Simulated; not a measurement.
Ba2ZnN2:
```yaml
crystal:
  lattice:
    - [-2.09979, 2.09979, 6.47884]
    - [2.09979, -2.09979, 6.47884]
    - [2.09979, 2.09979, -6.47884]
  atoms:
    - { symbol: Ba, position: [0.34388, 0.34388, 0.00000] }
    - { symbol: Ba, position: [0.65612, 0.65612, 0.00000] }
    - { symbol: Zn, position: [0.00000, 0.00000, 0.00000] }
    - { symbol: N, position: [0.14189, 0.14189, 0.00000] }
    - { symbol: N, position: [0.85811, 0.85811, 0.00000] }
```

Relaxed with PBE. Special points in fractions of this cell's reciprocal vectors: Γ (0.000, 0.000, 0.000); X (0.000, 0.000, 0.500); P (0.250, 0.250, 0.250); N (0.000, 0.500, 0.000); M (0.500, 0.500, -0.500); S (0.276, 0.724, -0.276); S0 (-0.276, 0.276, 0.276); R (-0.053, 0.053, 0.500); G (0.500, 0.500, -0.053).

Question: List the band energies nearest the valence-band maximum at these points for DFT-PBE with PAW potentials.

Answer: In eV from the valence-band maximum; about four levels below and three above (degenerate sets whole), none deeper than 8.9 eV; points with the same levels are listed once.

| k | below | above |
|---|---|---|
| Γ | -0.96 -0.96 0.00 0.00 | 0.93 1.36 2.64 |
| X | -1.45 -1.05 -0.27 -0.07 | 0.54 2.23 2.65 |
| P | -1.29 -1.29 -0.14 -0.14 | 1.09 1.09 3.61 |
| N | -1.69 -1.68 -1.48 -1.00 | 1.70 2.96 4.04 |
| M | -0.63 -0.63 -0.20 -0.20 | 1.12 2.65 2.65 |
| S | -1.67 -1.63 -1.40 -1.00 | 1.45 3.26 3.98 3.99 |
| R | -1.49 -1.04 -0.27 -0.17 | 0.57 2.26 2.74 |

Space group I4/mmm. The workflow started from an entry of the Crystallography Open Database (COD). Whether it is the stable phase at ambient conditions was not checked. The cell was relaxed with PBE under the symmetry of its start; its stability against distortions is not shown here. Scalar-relativistic: spin–orbit coupling is off unless named, which matters more the heavier the elements.

Potentials: the later of the program's two PAW sets.
